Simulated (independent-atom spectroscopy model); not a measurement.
## X-ray reflectivity of Nb₂O₅ / Ta / Zr / In₂O₃ / InP

Simulated: specular X-ray reflectivity by Parratt recursion with Névot-Croce roughness and Henke factors; no beam divergence or background; θ is the grazing angle of incidence, not 2θ. Photon energy 17479.3 eV; layers from the top.

```
layer  density (g/cm³)  thickness (nm)  roughness of its top (nm)
Nb₂O₅             4.46            1.83                       0.61
   Ta            15.73            37.4                       0.13
   Zr             6.02            1.92                       0.64
In₂O₃             6.71            1.66                       0.55
  InP             4.81       substrate                       0.55
```

(θ (°), log₁₀ R): (0.060, -0.01), (0.070, -0.02), (0.080, -0.02), (0.090, -0.02), (0.100, -0.03), (0.110, -0.03), (0.120, -0.03), (0.130, -0.04), (0.140, -0.04), (0.150, -0.05), (0.160, -0.06), (0.170, -0.06), (0.180, -0.08), (0.190, -0.09), (0.200, -0.11), (0.210, -0.13), (0.220, -0.18), (0.230, -0.26), (0.240, -0.43), (0.250, -0.63), (0.260, -0.87), (0.270, -0.94), (0.280, -1.15), (0.290, -1.34), (0.300, -1.29), (0.310, -1.45), (0.320, -1.76), (0.330, -1.69), (0.340, -1.63), (0.350, -1.86), (0.360, -2.21), (0.370, -2.04), (0.380, -1.92), (0.390, -2.11), (0.400, -2.57), (0.410, -2.48), (0.420, -2.20), (0.430, -2.25), (0.440, -2.66), (0.450, -3.07), (0.460, -2.59), (0.470, -2.42), (0.480, -2.60), (0.490, -3.19), (0.500, -3.25), (0.510, -2.73), (0.520, -2.64), (0.530, -2.89), (0.540, -3.60), (0.550, -3.35)

The reflectivity stays below one half from 0.24° on. Away from its ends the grid shows 7 minima deeper than 0.02 in log₁₀ R, and log₁₀ R is -3.4 at 0.55°.
